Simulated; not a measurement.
Bi₂SO₂:
Space group P-3m1 (No. 164); a = b = 3.9407 Å, c = 6.7617 Å, α = β = 90.00°, γ = 120.00°

```tsv
atom	site	symmetry	x	y	z
Bi	2d	3m.	0.3333	0.6667	0.2231
S	1b	-3m.	0.0000	0.0000	0.5000
O	2d	3m.	0.6667	0.3333	0.1219
```

Relaxed with PBEsol.

Give the optical modes at the zone centre with their infrared activity from DFPT, DFT-PBEsol with PAW potentials.

Transverse frequencies, without the LO–TO term; a row sums one degenerate level.

```tsv
ω (cm⁻¹)	degeneracy	IR ((D/Å)²/amu)	activity	symmetry
69	2	0.00	IR-inactive	Eg
115	1	48.61	IR	A2u
136	2	59.04	IR	Eu
153	1	0.00	IR-inactive	A1g
276	2	38.54	IR	Eu
325	2	0.00	IR-inactive	Eg
359	1	19.69	IR	A2u
376	1	0.00	IR-inactive	A1g
```

How high does the top mode go among those that the LO–TO term moves?

394 cm⁻¹ for q along x, 394 cm⁻¹ for q along y, 466 cm⁻¹ for q along z.

The start of the workflow was typed in or built on a structure type; neither database checked (COD, Materials Project) lists it. Whether it is the stable phase at ambient conditions was not checked. The cell was relaxed with PBEsol under the symmetry of its start; its stability against distortions is not shown here. The volume moved by 33 % from the start of the relaxation. Spin–orbit coupling is left out wherever it is not named.

Potentials: the earlier of the program's two PAW sets. The files were generated under PBE; for other functionals the program regenerates the frozen cores, and for LDA and PBEsol the local potential too.
